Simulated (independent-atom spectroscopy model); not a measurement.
VSn₂: calculated X-ray and electron spectroscopy data

Density 7.885 g/cm³ (from a cell in the Crystallography Open Database); formula mass 288 g/mol; mass fractions V 17.7 %, Sn 82.3 %.

**Photoelectron survey.** Simulated without chemical shifts from Dirac-Slater cross sections, dipole angular factors and TPP-2M paths; analyser transmission is flat. The TPP-2M gap parameter is set to 0, which shortens the paths if the solid is an insulator. At this photon energy non-dipole terms are ignored and TPP-2M is extrapolated. Listed are full shells bound by more than 14 eV, with kinetic energy above 150 eV and area above 1 % of the strongest (a doublet is listed only if both partners pass the cuts on binding and kinetic energy, and then whole if its stronger partner passes 1 %); Auger lines and the 2s levels of N, O and F are left out, and shallow levels are bands in real solids.

Conditions: photon energy 5414.7 eV, 54.7° between source and analyser.

```
binding energy (eV)  assignment  relative intensity
               23.9    Sn 4d5/2                 2.0
               24.9    Sn 4d3/2                 1.5
               66.3        V 3s                 1.1
               83.6       Sn 4p                10.8
              137.1       Sn 4s                 4.8
              484.9    Sn 3d5/2                14.3
              493.2    Sn 3d3/2                10.2
              512.1     V 2p3/2                 3.5
              519.8     V 2p1/2                 1.9
              626.7        V 2s                 7.0
              714.6    Sn 3p3/2                35.4
              756.5    Sn 3p1/2                19.5
              884.7       Sn 3s                20.3
             3929.0    Sn 2p3/2               100.0
             4156.0    Sn 2p1/2                49.1
             4465.0       Sn 2s                26.8
```

**Electron-excited X-ray lines.** Calculated thin-foil intensities (RBEB ionisation, xraylib yields and rates) for an ideal detector. Only a fixed set of main lines is modelled (Kα, Kβ; from Sc Lℓ, Lη, Lα, Lβ1-4,6,15, Lγ1-3; from Gd Mα and Mβ, which are rough), and Siegbahn partners within 80 eV are merged at their weighted mean. Lines under 0.5 % are left out.

Conditions: 200 keV beam, spectrum up to 10 keV.

```
energy (keV)  assignment  relative intensity
       0.446        V Lℓ                 5.0
       0.454        V Lη                 1.7
       0.511     V Lα1,2                19.9
       0.518       V Lβ1                 7.0
       0.590     V Lβ3,4                 1.8
       3.045       Sn Lℓ                 3.7
       3.272       Sn Lη                 1.2
       3.443    Sn Lα1,2               100.0
       3.663      Sn Lβ1                42.3
       3.734    Sn Lβ3,4                17.7
       3.792      Sn Lβ6                0.76
       3.905   Sn Lβ2,15                11.8
       4.132      Sn Lγ1                 5.1
       4.376    Sn Lγ2,3                 3.5
       4.950     V Kα1,2                53.0
       5.427     V Kβ1,3                 7.0
```

**X-ray fluorescence.** Simulated primary fluorescence of a thick homogeneous sample (Sherman equation, xraylib cascade cross sections); no secondary enhancement or detector response. Only a fixed set of main lines is modelled (Kα, Kβ; from Sc Lℓ, Lη, Lα, Lβ1-4,6,15, Lγ1-3; from Gd Mα and Mβ, which are rough), and Siegbahn partners within 80 eV are merged at their weighted mean. Lines under 1 keV or 0.3 % are left out.

Conditions: 40 keV photons, incidence 45°, take-off 45° from the surface.

```
energy (keV)  assignment  relative intensity  depth (μm)
       3.443    Sn Lα1,2                0.57         2.1
       3.663      Sn Lβ1                0.34         2.5
      25.044      Sn Kα2                52.9          32
      25.271      Sn Kα1               100.0          33
      28.471    Sn Kβ1,3                31.6          37
      29.111      Sn Kβ2                 6.0          37
```

The depth is the 1/e sampling depth of each line in this geometry.

**X-ray optical constants.** Computed refractive index n = 1 − δ + iβ (Henke tables, independent atoms, no near-edge structure). The attenuation length counts photoabsorption alone, and no critical angle is given where β exceeds 0.3 δ.

| hν (eV) | δ | β | attenuation length (μm) | critical angle (°) |
| --- | --- | --- | --- | --- |
| 91.84 | 6.495e-02 | 7.026e-02 | 0.0153 | – |
| 183.3 | 1.692e-02 | 3.300e-03 | 0.163 | 10.5 |
| 273 | 7.208e-03 | 2.258e-03 | 0.160 | – |
| 688 | 1.506e-03 | 1.501e-03 | 0.0955 | – |
| 844 | 1.357e-03 | 1.030e-03 | 0.113 | – |
| 1740 | 4.204e-04 | 9.819e-05 | 0.578 | 1.66 |
| 2293.2 | 2.421e-04 | 3.848e-05 | 1.12 | 1.26 |
| 6930.3 | 2.885e-05 | 4.006e-06 | 3.55 | 0.435 |
| 7090 | 2.762e-05 | 3.688e-06 | 3.77 | 0.426 |
| 12398.4 | 9.103e-06 | 4.615e-07 | 17.2 | 0.244 |

The total electron density is 2.03 per Å³.
